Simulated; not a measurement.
**Energy landscape near a ScIr structure**

These are results of an electronic-structure code, DFT PBEsol, scalar-relativistic, plane waves, PAW, not measurements.

Plane waves to 420 eV, a k mesh through Γ of 12×12×12 on the computed 2-atom cell and Gaussian smearing (0.10 eV); no spin polarisation.

Reference cell:

```
Sc Ir
1.0
     3.20600    0.00000    0.00000
     0.00000    3.20600    0.00000
     0.00000    0.00000    3.20600
Sc Ir
1 1
Direct
  0.50000 0.50000 0.50000
  0.00000 0.00000 0.00000
```

Each variant moves atoms of this cell by the vectors given, if any (Å), and then applies a symmetric strain (tensor components, Cartesian axes). The reference cell isn't relaxed at this level. Energies are per atom at zero smearing, counted from the lowest variant. Pressure is positive in compression.

1. strain (xx yy zz yz xz xy, %) 4.76 4.42 4.00 -0.14 0.50 0.46; moves: Sc1 (-0.003, -0.097, 0.023); Ir2 (0.003, 0.097, -0.023)
2. no strain; moves: Ir2 (0.330, -0.174, -0.043)
3. strain (xx yy zz yz xz xy, %) 0.88 1.28 0.44 0.09 -0.50 -0.21; moves: Sc1 (0.000, -0.017, 0.025); Ir2 (0.000, 0.017, -0.025)
4. no strain; moves: Sc1 (0.311, 0.079, -0.194)

```json
{"result": "A", "ΔE (meV/atom)": "199.6", "P (GPa)": "4.74", "largest force (eV/Å)": "2.50"}
{"result": "B", "ΔE (meV/atom)": "203.2", "P (GPa)": "4.87", "largest force (eV/Å)": "2.58"}
{"result": "C", "ΔE (meV/atom)": "184.8", "P (GPa)": "-17.61", "largest force (eV/Å)": "0.63"}
{"result": "D", "ΔE (meV/atom)": "0.0", "P (GPa)": "-6.80", "largest force (eV/Å)": "0.31"}
```

Problem. Which variant gave which result?

Solution. A is 2, B is 4, C is 1, D is 3.

Spin–orbit coupling is left out, which can shift energies with elements as heavy as these.

Timing: 4 timed runs behind this (PBEsol single point; inputs of 2 atoms) took 26 to 30 s of wall time each, on one thread (processor not recorded). The program was a development build.
